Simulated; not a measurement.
Here is the system:

WO3:
Space group Pm-3m (No. 221); a = 3.8261 Å, b = 3.8261 Å, c = 3.8261 Å, α = 90.00°, β = 90.00°, γ = 90.00°

```
atom  site  symmetry       x       y       z
----  ----  --------  ------  ------  ------
W       1a      m-3m  0.0000  0.0000  0.0000
O       3d    4/mm.m  0.0000  0.0000  0.5000
```

This is the PBE-relaxed structure.

### Question
All from PBE in a plane-wave PAW code, unless another level is named. Estimate the bulk modulus (Birch–Murnaghan fit).

### Answer
233 GPa.

### Question
And the highest zone-centre frequency (without LO–TO term)?

### Answer
552 cm⁻¹.

### Question
Give the elastic constants (relaxed ions, GPa).

### Answer
C11 = 611, C12 = 44.0, C44 = 69.2.

The first step of the workflow began from a Materials Project structure, measured or hypothetical; the Crystallography Open Database copy checked does not list it. COD files the formula under space group No. 2, 14, 62, 129, 130, 191, so this cell is another polymorph or a model. Its standing as an ambient phase is unchecked. Symmetry was held in the PBE relaxation. At this level the phase is dynamically unstable (imaginary phonons). The run is not spin-polarised. No Hubbard U is applied. Spin–orbit coupling is left out wherever it is not named.

Potentials: the later of the program's two PAW sets.
